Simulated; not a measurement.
Unnamed-code input:

Unnamed-code input:
```yaml
crystal:
  lattice:
    - [4.7839000307, 0.0, 0.0]
    - [-2.3919500153, 4.1429789557, 0.0]
    - [0.0, 0.0, 6.57]
  atoms:
    - { symbol: Ta, position: [0.5, 0.0, 0.0] }
    - { symbol: Ta, position: [0.5, 0.5, 0.6666666667] }
    - { symbol: Ta, position: [0.0, 0.5, 0.3333333333] }
    - { symbol: Si, position: [0.15897, 0.31794, 0.0] }
    - { symbol: Si, position: [0.84103, 0.15897, 0.6666666667] }
    - { symbol: Si, position: [0.68206, 0.84103, 0.3333333333] }
    - { symbol: Si, position: [0.84103, 0.68206, 0.0] }
    - { symbol: Si, position: [0.15897, 0.84103, 0.6666666667] }
    - { symbol: Si, position: [0.31794, 0.15897, 0.3333333333] }
kpoints:
  mp_grid: { grid: [6, 6, 4] }
basis: { xc_grid: 2 }
hamiltonian:
  xc: lda
  pseudopotentials: { kind: paw }
scf:
  occupations: { method: gaussian, width: 0.05 }
relax:
  f_tol: 0.02
  max_steps: 150
  cell: {}
output: { eigenvalues: true }
```

Output (shortened):

```
Relaxation: its limit of steps is 150 (relax.max_steps)
Pseudopotentials: kind: paw
Pseudopotential: Ta, paw, valence charge 13
Pseudopotential: Si, paw, valence charge 4
Functional definition: SPW92
Crystal: 9 atoms, lattice volume = 130.215 Å³
Basis set: ecut = 420 eV, 2523 PW (Γ), exchange–correlation on 64×64×90 points (8 copies of the dense FFT grid, shifted against one another)
Bands: 41, of which v1, the nominal top of the filled ones, is band 32 counted from 1 (31 counted from 0)
Symmetry: 12 space group operations
Space group: P6422 (ITA 181), of the structure as read, at distance tolerance 5.1e-5 Å
k-points: 21 of 144 (time reversal used)
PAW frozen core: Ta, regenerated for the run's functional, and the local potential with it
PAW frozen core: Si, regenerated for the run's functional, and the local potential with it
Initial wavefunctions: pseudopotential atomic-orbital guess
Eigensolver: davidson
Functional: x = slater, c = lda
all-band conjugate gradients solve this SCF's bands
SCF 1 converged in 6 iterations: F = -32704.770898 eV  dr2 = 1.66e-9
relax step   1: F+E_penalty+E_count = -32704.77089836 eV  Δ(F+E_penalty+E_count) = +0.000e0 eV  max|allowed force component| = 7.001e-2 eV/Å  Δτ_max = 0.0000 Å  P = -5.661 GPa  Ω = 130.215 Å³  (6 SCF iters, dr2 threshold 1.00e-7 eV, accepted)
density extrapolation: transplant  |δρ|_rms = 2.939e-2 e/Å³  SAD shift = 3.581e-2 e/Å³
Crystal: 9 atoms, lattice volume = 123.585 Å³
Basis set: ecut = 420 eV, 2439 PW (Γ), exchange–correlation on 64×64×90 points (8 copies of the dense FFT grid, shifted against one another)
Initial density: handed on by an earlier stage of this run
Initial wavefunctions: those handed on with the density
SCF 2 converged in 5 iterations: F = -32704.797522 eV  dr2 = 4.75e-8
relax step   2: F+E_penalty+E_count = -32704.79752199 eV  Δ(F+E_penalty+E_count) = -2.662e-2 eV  max|allowed force component| = 1.300e-1 eV/Å  Δτ_max = 0.0171 Å  P = +4.612 GPa  Ω = 123.585 Å³  energy of the carried Pulay correction = +2.278e-3 eV  (5 SCF …
density extrapolation: transplant  |δρ|_rms = 3.030e-2 e/Å³  SAD shift = 1.666e-2 e/Å³
Crystal: 9 atoms, lattice volume = 126.543 Å³
Basis set: ecut = 420 eV, 2499 PW (Γ), exchange–correlation on 64×64×90 points (8 copies of the dense FFT grid, shifted against one another)
SCF 3 converged in 5 iterations: F = -32704.843323 eV  dr2 = 1.58e-8
relax step   3: F+E_penalty+E_count = -32704.84332302 eV  Δ(F+E_penalty+E_count) = -4.580e-2 eV  max|allowed force component| = 1.429e-2 eV/Å  Δτ_max = 0.0099 Å  P = -0.275 GPa  Ω = 126.543 Å³  energy of the carried Pulay correction = +1.247e-3 eV  (5 SCF …
density extrapolation: transplant  |δρ|_rms = 2.995e-2 e/Å³  SAD shift = 8.071e-4 e/Å³
Crystal: 9 atoms, lattice volume = 126.393 Å³
Basis set: ecut = 420 eV, 2475 PW (Γ), exchange–correlation on 64×64×90 points (8 copies of the dense FFT grid, shifted against one another)
SCF 4 converged in 3 iterations: F = -32704.843552 eV  dr2 = 8.76e-8
relax step   4: F+E_penalty+E_count = -32704.84355184 eV  Δ(F+E_penalty+E_count) = -2.288e-4 eV  max|allowed force component| = 7.192e-3 eV/Å  Δτ_max = 0.0005 Å  P = -0.034 GPa  Ω = 126.393 Å³  energy of the carried Pulay correction = +1.299e-3 eV  (3 SCF …
Crystal: 9 atoms, lattice volume = 126.393 Å³
Initial wavefunctions: pseudopotential atomic-orbital guess (no wavefunctions were taken with the density)
SCF 5 converged in 5 iterations: F = -32704.842450 eV  dr2 = 5.69e-12
relax step   5: F+E_penalty+E_count = -32704.84244996 eV  Δ(F+E_penalty+E_count) = +1.102e-3 eV  max|allowed force component| = 7.244e-3 eV/Å  Δτ_max = 0.0000 Å  P = -0.049 GPa  Ω = 126.393 Å³  stress off target by 5.43e-2 GPa  SCF on the basis re-selected at …
density extrapolation: transplant  |δρ|_rms = 2.998e-2 e/Å³  SAD shift = 2.061e-4 e/Å³
Crystal: 9 atoms, lattice volume = 126.364 Å³
SCF 6 converged in 4 iterations: F = -32704.842476 eV  dr2 = 1.14e-9
relax step   6: F+E_penalty+E_count = -32704.84247557 eV  Δ(F+E_penalty+E_count) = -2.561e-5 eV  max|allowed force component| = 7.158e-4 eV/Å  Δτ_max = 0.0006 Å  P = -0.003 GPa  Ω = 126.364 Å³  energy of the carried Pulay correction = +9.966e-6 eV  (4 SCF …
Crystal: 9 atoms, lattice volume = 126.364 Å³
SCF 7 converged in 4 iterations: F = -32704.842458 eV  dr2 = 2.61e-11
relax step   7: F+E_penalty+E_count = -32704.84245760 eV  Δ(F+E_penalty+E_count) = +1.797e-5 eV  max|allowed force component| = 7.178e-4 eV/Å  Δτ_max = 0.0000 Å  P = -0.003 GPa  Ω = 126.364 Å³  stress off target by 1.92e-2 GPa  SCF on the basis re-selected at …
SCF converged after 4 iterations
Stability not checked: this state was not tested for a lower state beside it, because too few of the mixer's solves of this state at the end of the SCF gave a …
Free energy (F): -32704.842458 eV
Harris-Foulkes:  -32704.842458 eV  (|F-HF|=4.37e-11)
Internal energy: -32704.839438 eV  (E = F + TS)
E sigma→0 (E₀):  -32704.840948 eV
Entropy (-TS):   -0.003020 eV (-0.336 meV/atom)
Fermi energy:    15.410222 eV
--- Per-component energies (eV) ---
  E_band       = -240.137860
  E_kinetic    = 1372.025267
  E_local      = -2314.196581  (includes V_loc(G=0)·N_el)
  E_nonlocal   = 221.885286
  E_hartree    = 885.334471
  E_xc         = -994.965988
  E_vxc        = -915.296020  (∫ρ·V_xc dr)
  E_paw        = -27365.676984  (= ΣΔE_a)
  E_vpaw       = -375.224957  (= ΣTr[D̂ρ^β])
  E_aug_tail   = 0.000481  (compensation charges beyond the density's cutoff)
  E_ewald      = -4510.528084
  E_core_change = 1.282693  (= ΣΔE_core)
  E_smearing   = -0.003020  (= −TS)
  E_closure    = 0.000000  (closes the sum)
  Σ components = -32704.842458   (vs F -32704.842458, Δ=0.00e0)
--- Forces (eV/Å), atoms counted from 1 ---
  atom   1  Ta     0.00000000     0.00000000     0.00000000
  atom   2  Ta     0.00000000     0.00000000     0.00000000
  atom   3  Ta     0.00000000     0.00000000     0.00000000
  atom   4  Si     0.00000000     0.00071778     0.00000000
  atom   5  Si    -0.00062162     0.00035889     0.00000000
  atom   6  Si    -0.00062162    -0.00035889     0.00000000
  atom   7  Si     0.00000000    -0.00071778     0.00000000
  atom   8  Si     0.00062162    -0.00035889     0.00000000
  atom   9  Si     0.00062162     0.00035889     0.00000000
  max |Σ_I F_I| component: 9.45e-17 eV/Å
--- Stress (GPa, compression-positive) ---
        0.004665       0.000000       0.000000
        0.000000       0.004665       0.000000
        0.000000       0.000000      -0.019191
  P = ⅓ Tr σ = -0.0033 GPa (-0.033 kbar)
  The stress holds the Pulay correction. Without it, at fixed plane waves, as pw.x and ABINIT print it: P = -0.0581 GPa
  The stress includes an estimate of the error left by incomplete SCF convergence (largest component -0.0001 GPa).
--- Band table (eV; the first three rows and the last of 21) ---
  k-point 0: bands = ["-52.0843", "-52.0665", "-52.0665", "-18.8137", "-18.8137", "-18.8001", "-18.7363", "-18.7363", "-18.6304", "-18.6282", "-18.6108", "-18.6108", "1.9041", "5.2652", "5.2652", "8.7716", "9.4894", "9.4894", "9.5198", "9.5198", "10.6083", …
  k-point 1: bands = ["-52.0827", "-52.0724", "-52.0622", "-18.8535", "-18.7888", "-18.7564", "-18.7439", "-18.7374", "-18.6482", "-18.6376", "-18.6326", "-18.5823", "2.1538", "3.9668", "6.5337", "8.9795", "9.1328", "9.4238", "9.8558", "10.0181", "10.4389", …
  k-point 2: bands = ["-52.0783", "-52.0783", "-52.0606", "-18.8676", "-18.7610", "-18.7610", "-18.7475", "-18.6954", "-18.6954", "-18.6411", "-18.6411", "-18.5710", "2.8728", "2.8728", "7.3109", "8.9911", "9.0072", "9.4806", "9.4806", "10.4011", "10.4011", …
  k-point 20: bands = ["-52.0782", "-52.0694", "-52.0694", "-18.8527", "-18.8323", "-18.8323", "-18.7097", "-18.7097", "-18.6580", "-18.6127", "-18.6127", "-18.5924", "4.9201", "4.9201", "5.4678", "6.3236", "6.3236", "7.4155", "10.1157", "10.4955", "10.4955", …
  band table: 41 of 41 bands, residual norms ≤ 1.0e-3 eV
--- Relaxed structure (5 steps of the walk, 5 accepted, 2 SCFs on fresh bases) ---
  F+E_penalty+E_count = -32704.84245760 eV   max|allowed force component| = 7.178e-4 eV/Å   (the final SCF, on the basis selected at the relaxed cell)
to start a new deck from the relaxed geometry:
  cell:  # Å, volume = 126.3639 Å³
    - [4.729496326340798, -2.85392641586465e-11, 0.0]
    - [-2.3647481631456833, 4.095863965730578, 0.0]
    - [0.0, 0.0, 6.523227865071287]
  atoms:
    - { symbol: Ta, position: [0.5, 0.0, 0.0] }
    - { symbol: Ta, position: [0.5, 0.5000000000000001, 0.6666666666666666] }
    - { symbol: Ta, position: [0.0, 0.5, 0.3333333333333333] }
    - { symbol: Si, position: [0.1597051661914454, 0.3194103323828908, 0.0] }
    - { symbol: Si, position: [0.8402948338085546, 0.1597051661914454, 0.6666666666666666] }
    - { symbol: Si, position: [0.6805896676171093, 0.8402948338085546, 0.3333333333333333] }
    - { symbol: Si, position: [0.8402948338085547, 0.6805896676171093, 0.0] }
    - { symbol: Si, position: [0.15970516619144537, 0.8402948338085546, 0.6666666666666666] }
    - { symbol: Si, position: [0.3194103323828908, 0.15970516619144542, 0.3333333333333333] }
```

Cost: about 50 core-seconds (a rough figure) on shared cores.

Space group P6_422. The workflow started from an entry of the Crystallography Open Database (COD), which files this formula under 2 space groups. Its standing as an ambient phase is unchecked. Symmetry was held in the LDA relaxation; its stability against distortions is not shown here. No spin polarisation was allowed. Scalar-relativistic: spin–orbit coupling is off unless named, which matters more the heavier the elements.

Potentials: the later of the program's two PAW sets.

The unnamed code is a plane-wave DFT program.
